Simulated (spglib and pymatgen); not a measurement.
**Ge2Mo in I4/mmm**

Space group I4/mmm (No. 139); a = b = 3.320 Å, c = 8.186 Å, α = β = γ = 90.00°

```tsv
atom	site	symmetry	x	y	z
Ge	4e	4mm	0.0000	0.0000	0.3383
Mo	2a	4/mmm	0.0000	0.0000	0.0000
```

Question: Generate every atomic position in the conventional cell.

Answer: 6 atoms, in fractional coordinates:

| atom | x | y | z |
|---|---|---|---|
| Ge | 0.0000 | 0.0000 | 0.3383 |
| Ge | 0.0000 | 0.0000 | 0.6617 |
| Ge | 0.5000 | 0.5000 | 0.1617 |
| Ge | 0.5000 | 0.5000 | 0.8383 |
| Mo | 0.0000 | 0.0000 | 0.0000 |
| Mo | 0.5000 | 0.5000 | 0.5000 |

Coordinates from mp-10201 of the Materials Project (computed, not measured). By spglib and pymatgen, symprec 0.01 Å.
